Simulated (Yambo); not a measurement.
Yambo run on a free-standing MoS2 bilayer (symmetry P-3m1, slab cell 28.4 Å high). The wavefunctions are PBE (pw.x of Quantum ESPRESSO, ONCV potentials, scalar-relativistic) ones on a 6×6×1 mesh (26 occupied bands); a = b = 3.155 Å, c = 28.400 Å, α = β = 90.00°, γ = 120.00°.

Yambo input:

```
rim_cut
HF_and_locXC
RandQpts= 1000000
RandGvec= 2 Ry
CUTGeo= "slab z"
EXXRLvcs= 80 Ry
VXCRLvcs= 320 Ry
% QPkrange
 1 | 1 | 26 | 27 |
 4 | 4 | 26 | 27 |
 7 | 7 | 26 | 27 |
%
```

k points by index: 1 = Γ, 4 = M, 7 = K.

The o-*.hf file then holds:

```
#    K-point    Band    Eo [eV]    Ehf [eV]    Vxc [eV]    Vnlxc [eV]
#
    1    26    0.000000    -0.867993    -15.98665    -16.85465
    1    27    2.250956    6.640555    -15.58401    -11.19441
    4    26    -1.035654    -2.596086    -14.65666    -16.21709
    4    27    1.809072    6.780195    -18.65094    -13.67982
    7    26    -0.513033    -1.067171    -16.37485    -16.92899
    7    27    1.242780    5.401153    -17.64361    -13.48523
```
Exchange alone, without screening.

Spin-orbit coupling is not included.

Geometry relaxed with PBE+D3(BJ).
